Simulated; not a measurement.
An input:

Input:
```yaml
crystal:
  lattice:
    - [5.0117757641, 0.0, 0.0]
    - [-2.5058878821, 4.3403251298, 0.0]
    - [0.0, 0.0, 7.9847833193]
  atoms:
    - { symbol: Mg, position: [0.6666666667, 0.3333333333, 0.9365749143] }
    - { symbol: Mg, position: [0.3333333333, 0.6666666667, 0.0634250857] }
    - { symbol: Mg, position: [0.3333333333, 0.6666666667, 0.4365749143] }
    - { symbol: Mg, position: [0.6666666667, 0.3333333333, 0.5634250857] }
    - { symbol: Cu, position: [0.1705914831, 0.3411829661, 0.75] }
    - { symbol: Cu, position: [0.8294085169, 0.6588170339, 0.25] }
    - { symbol: Cu, position: [0.8294085169, 0.1705914831, 0.25] }
    - { symbol: Cu, position: [0.1705914831, 0.8294085169, 0.75] }
    - { symbol: Cu, position: [0.6588170339, 0.8294085169, 0.75] }
    - { symbol: Cu, position: [0.3411829661, 0.1705914831, 0.25] }
    - { symbol: Ge, position: [0.0, 0.0, 0.0] }
    - { symbol: Ge, position: [0.0, 0.0, 0.5] }
kpoints:
  mp_grid: { grid: [10, 10, 5] }
hamiltonian:
  xc: r2scan
  pseudopotentials: { kind: paw }
scf:
  occupations: { method: gaussian, width: 0.05 }
relax:
  f_tol: 0.01
  max_steps: 60
  cell: { stress_tol: 0.015 }
output: { eigenvalues: true }
```

Q: How many symmetry operations and irreducible k-points will the run report?

A: 24 operations, 42 of 500 k-points.

Q: With a cutoff of 500 eV, how many plane waves at Γ?

A: 4367.

It took about 13 core-minutes (a rough figure) on shared server cores.

Space group P6_3/mmc. The workflow started from a Materials Project entry (that database holds measured and hypothetical structures alike); the Crystallography Open Database copy checked does not list it. Whether it is the stable phase at ambient conditions was not checked. Symmetry was held in the r²SCAN relaxation; its stability against distortions is not shown here. The run is not spin-polarised.

Potentials: the later of the program's two PAW sets.

The program is a plane-wave DFT code.
